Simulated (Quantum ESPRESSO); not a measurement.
```
MgSe
1.0
    4.22147     0.00000     0.00000
   -2.11073     3.65590     0.00000
    0.00000     0.00000     6.81672
Mg Se
2 2
Direct
  0.66667   0.33333   0.49831
  0.33333   0.66667   0.99831
  0.66667   0.33333   0.87082
  0.33333   0.66667   0.37082
```
The cell was made here from a computed Materials Project entry: Se3 and its equivalents moved by 0.04 Å along (0.00, 0.00, -1.00), space group kept. The parent is MgSe in P6₃mc; whether this form has been observed was not checked. Stability against distortions was not tested.

A lattice sum over point charges, one formal value an element (Mg +2, Se -2), with no Sternheimer factor, costs far less than a self-consistent run. Taken along the main axis of each site's self-consistent tensor, it gives:

| site | V along that axis, point charges (a.u.) |
|---|---|
| Mg (atoms 1, 2) | -0.003 |

How do the values of PBE PAW (JTH datasets; density from pw.x of a modified build of Quantum ESPRESSO, gradients reconstructed from it by a script) compare?


| site | Vzz, PAW (a.u.) | PAW over point charges |
|---|---|---|
| Mg | -0.026 | 8.1 |
  Cores are frozen. Mg had no test against all-electron runs.
